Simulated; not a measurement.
The start is a generated cell, FeBiO3 built in the AFLOW prototype ABC3_hR10_161_a_a_b (as in LiNbO3). A full variable-cell relaxation at zero pressure is run with PBEsol (plane waves to 420 eV, PAW, scalar-relativistic). The first steps use a coarse 5×5×5 k-mesh.

The start:
```
FeBiO3
1.0
    2.70399     1.56115     4.76067
   -2.70399     1.56115     4.76067
    0.00000    -3.12230     4.76067
Fe Bi O
2 2 6
Direct
  0.28750   0.28750   0.28750
  0.78750   0.78750   0.78750
  0.01280   0.01280   0.01280
  0.51280   0.51280   0.51280
  0.74643   0.14093   0.36263
  0.36263   0.74643   0.14093
  0.14093   0.36263   0.74643
  0.86263   0.64093   0.24643
  0.24643   0.86263   0.64093
  0.64093   0.24643   0.86263
```
Spin-polarised start, with parallel moments on Fe.

```yaml
initial_pressure: "+25 GPa (positive: the cell is compressed)"
energy_released: 0.75 eV/atom
Shortest distances (start → end): "The closest pairs of elements (up to four, under 3.6 Å), start → end: Fe–O 2.17 → 1.94 Å; Bi–O 1.97 → 2.37 Å; O–O 2.87 → 2.69 Å; Bi–Fe 3.22 → 3.01 Å"
band_gap_at_the_end: no gap (metallic)
moments_at_the_end: net 0.64 μB/atom, ferromagnetic
optimiser_moves: 16
```

Final values are on a 11×11×11 k-mesh of the relaxed cell. Spin state reached: ferromagnetic (net 0.64 μB/atom), from parallel starting moments; other spin orders were not run from this start. Real FeBiO3 is an antiferromagnetic insulator. No Hubbard U is applied. A magnetic insulating state can be missed without it. The program's look for a lower electronic state was skipped, cut short or left open in this run.

The run could not lose the symmetry of its start.

The first start was generated by placing the elements on the sites of a structure type. A measured structure of FeBiO3 has the same space group, R3c (No. 161); the sites were not compared with it.
